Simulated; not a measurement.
Geometry optimisation: input, command and trajectory.

```yaml
crystal:
  lattice:
    - [4.3966068511, 0.0, 0.0]
    - [-2.1983034256, 3.8075732235, 0.0]
    - [0.0, 0.0, 3.4205839716]
  atoms:
    - { symbol: Nb, position: [0.3650226206, 0.0, 0.5] }
    - { symbol: Nb, position: [0.0, 0.3650226206, 0.5] }
    - { symbol: Nb, position: [0.6349773794, 0.6349773794, 0.5] }
    - { symbol: O, position: [0.6666666667, 0.3333333333, 0.0] }
basis:
  ecutwfc: 420
kpoints:
  mp_grid: { grid: [6, 6, 6] }
hamiltonian:
  xc: pbe
scf:
  occupations: { method: gaussian, width: 0.1 }
  lower_state_search: "off"
output:
  forces: true
  stress: true
  eigenvalues: true
relax:
  adjacent_minimum: "off"
  f_tol: 0.04
  max_steps: 70
  cell: { stress_tol: 0.4 }
```

```bash
dft run input.yaml --threads 1 --pin off --max-ram 2560MiB --backend cpu --events-out ev --progress --plain --runs-dir out
```

All numbers below come from DFT PBE, scalar-relativistic, plane waves, PAW.

Of 25 frames 10 are shown, positions in Å and forces in eV/Å; the SCF threshold varies from step to step. Steps run on the plane waves of an earlier cell, with a Pulay correction in the pressure. The basis is chosen afresh for the last frame, the zero of the energies, and at times for earlier ones too; energy and pressure step there, also at an unchanged geometry. Here that happened at step 10 (-29 meV/atom, 2.2 GPa); the frames before carry an error of that size.

```xyz
4
Lattice="4.3966 0.0000 0.0000 -2.1983 3.8076 0.0000 0.0000 0.0000 3.4206" Properties=species:S:1:pos:R:3:forces:R:3 pbc="T T T" step=1 free_energy_over_end_meV_per_atom=1104.67 pressure_GPa=46.55
Nb    1.6049    0.0000    1.7103   -4.2137   -0.4319    0.0000
Nb   -0.8024    1.3899    1.7103    2.4809   -3.4333    0.0000
Nb    1.3959    2.4177    1.7103    1.7328    3.8652    0.0000
O     2.1983    1.2692    0.0000    0.0000    0.0000    0.0000
4
Lattice="4.8899 0.0000 0.0000 -2.4449 4.2348 0.0000 0.0000 0.0000 3.0533" Properties=species:S:1:pos:R:3:forces:R:3 pbc="T T T" step=4 free_energy_over_end_meV_per_atom=162.68 pressure_GPa=2.20
Nb    1.6344   -0.0048    1.5267   -0.2259   -0.2362    0.0000
Nb   -0.8131    1.4178    1.5267    0.3175   -0.0775    0.0000
Nb    1.6236    2.8217    1.5267   -0.0917    0.3137    0.0000
O     2.4449    1.4116    0.0000    0.0000    0.0000    0.0000
4
Lattice="5.0872 0.0000 0.0000 -2.5436 4.4056 0.0000 0.0000 0.0000 2.7199" Properties=species:S:1:pos:R:3:forces:R:3 pbc="T T T" step=6 free_energy_over_end_meV_per_atom=39.90 pressure_GPa=3.68
Nb    1.6688   -0.0497    1.3599    0.1480    0.2600    0.0000
Nb   -0.7914    1.4701    1.3599   -0.2991   -0.0019    0.0000
Nb    1.6662    2.9853    1.3599    0.1512   -0.2581    0.0000
O     2.5436    1.4685    0.0000    0.0000    0.0000    0.0000
4
Lattice="5.0952 0.0000 0.0000 -2.5476 4.4126 0.0000 0.0000 0.0000 2.7710" Properties=species:S:1:pos:R:3:forces:R:3 pbc="T T T" step=9 free_energy_over_end_meV_per_atom=31.96 pressure_GPa=-0.09
Nb    1.6810   -0.0329    1.3855    0.0017    0.0053    0.0000
Nb   -0.8120    1.4723    1.3855   -0.0054   -0.0012    0.0000
Nb    1.6786    2.9732    1.3855    0.0038   -0.0041    0.0000
O     2.5476    1.4709    0.0000    0.0000    0.0000    0.0000
4
Lattice="5.1387 0.0000 0.0000 -2.5694 4.4502 0.0000 0.0000 0.0000 2.7596" Properties=species:S:1:pos:R:3:forces:R:3 pbc="T T T" step=12 free_energy_over_end_meV_per_atom=0.37 pressure_GPa=0.06
Nb    1.6982   -0.0295    1.3798   -0.0048   -0.0109    0.0000
Nb   -0.8235    1.4854    1.3798    0.0118    0.0013    0.0000
Nb    1.6947    2.9943    1.3798   -0.0070    0.0096    0.0000
O     2.5694    1.4834    0.0000    0.0000    0.0000    0.0000
4
Lattice="5.1383 0.0000 0.0000 -2.5692 4.4499 0.0000 0.0000 0.0000 2.7604" Properties=species:S:1:pos:R:3:forces:R:3 pbc="T T T" step=14 free_energy_over_end_meV_per_atom=0.37 pressure_GPa=0.00
Nb    1.6979   -0.0301    1.3802    0.0011   -0.0006    0.0000
Nb   -0.8229    1.4855    1.3802   -0.0001    0.0013    0.0000
Nb    1.6942    2.9945    1.3802   -0.0010   -0.0007    0.0000
O     2.5692    1.4833    0.0000    0.0000    0.0000    0.0000
4
Lattice="5.1351 0.0000 0.0000 -2.5675 4.4471 0.0000 0.0000 0.0000 2.7631" Properties=species:S:1:pos:R:3:forces:R:3 pbc="T T T" step=17 free_energy_over_end_meV_per_atom=0.36 pressure_GPa=0.03
Nb    1.7085   -0.0372    1.3816    0.0066    0.0101    0.0000
Nb   -0.8220    1.4982    1.3816   -0.0120    0.0006    0.0000
Nb    1.6811    2.9862    1.3816    0.0055   -0.0107    0.0000
O     2.5675    1.4824    0.0000    0.0000    0.0000    0.0000
4
Lattice="5.1372 0.0000 0.0000 -2.5686 4.4489 0.0000 0.0000 0.0000 2.7615" Properties=species:S:1:pos:R:3:forces:R:3 pbc="T T T" step=20 free_energy_over_end_meV_per_atom=0.35 pressure_GPa=0.01
Nb    1.7070   -0.0356    1.3808    0.0055    0.0029    0.0000
Nb   -0.8226    1.4961    1.3808   -0.0052    0.0034    0.0000
Nb    1.6843    2.9885    1.3808   -0.0003   -0.0062    0.0000
O     2.5686    1.4830    0.0000    0.0000    0.0000    0.0000
4
Lattice="5.1392 0.0000 0.0000 -2.5696 4.4507 0.0000 0.0000 0.0000 2.7601" Properties=species:S:1:pos:R:3:forces:R:3 pbc="T T T" step=22 free_energy_over_end_meV_per_atom=0.34 pressure_GPa=-0.01
Nb    1.7093   -0.0362    1.3801    0.0039   -0.0014    0.0000
Nb   -0.8233    1.4984    1.3801   -0.0008    0.0041    0.0000
Nb    1.6836    2.9885    1.3801   -0.0031   -0.0027    0.0000
O     2.5696    1.4836    0.0000    0.0000    0.0000    0.0000
4
Lattice="5.1420 0.0000 0.0000 -2.5710 4.4531 0.0000 0.0000 0.0000 2.7593" Properties=species:S:1:pos:R:3:forces:R:3 pbc="T T T" step=25 free_energy_over_end_meV_per_atom=0.00 pressure_GPa=-0.07
Nb    1.7169   -0.0388    1.3796   -0.0059   -0.0110    0.0000
Nb   -0.8249    1.5063    1.3796    0.0125    0.0004    0.0000
Nb    1.6790    2.9856    1.3796   -0.0066    0.0106    0.0000
O     2.5710    1.4844    0.0000    0.0000    0.0000    0.0000
```

The start is a random arrangement. At the end the space group is P-62m (tolerance 0.05 Å).

The run took 2 min on 1 thread of Intel(R) Xeon(R) Platinum 8488C (Sapphire Rapids), on a shared host, peak memory 0.41 GiB.

The k mesh is coarse. Spin polarisation was left out, and a magnetic state may lie lower.